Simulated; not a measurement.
A: InSb (space group Cmcm), a = 6.009 Å, b = 6.245 Å, c = 17.309 Å, α = β = γ = 90.00°
B: In$_{2}$Ge$_{2}$O$_{7}$ (space group C2/m), a = 6.654 Å, b = 8.868 Å, c = 4.960 Å, α = γ = 90.00°, β = 102.09°
C: Ni2P (space group P-62m), a = 5.805 Å, b = 5.805 Å, c = 3.318 Å, α = 90.00°, β = 90.00°, γ = 120.00°
D: Ti3AlC2 (space group P6_3/mmc), a = b = 3.051 Å, c = 18.500 Å, α = β = 90.00°, γ = 120.00°

Scan: energy against volume (even scaling of the relaxed cell, symmetry kept). One method and one kind of scan serve all of them; meshes and ranges differ. All were relaxed with their symmetry unable to fall. Ni2P is run without spin polarisation. Spin-orbit coupling is left out. This structure of InSb comes from the Materials Project and wasn't matched to a measured cell, so whether it has been observed is unchecked; the measured ambient cells at hand have space group No. 216. Ti3AlC2 is run without spin polarisation.

Put the candidates in order of bulk modulus at fixed cell shape (fitted), lowest first, for PBEsol (plane waves to 420 eV, PAW, scalar-relativistic).

A (48.5 GPa), B (140 GPa), D (168 GPa), C (220 GPa)

(A scan under strain: stresses follow from slopes of the energy per volume, elastic moduli from its curvatures.)
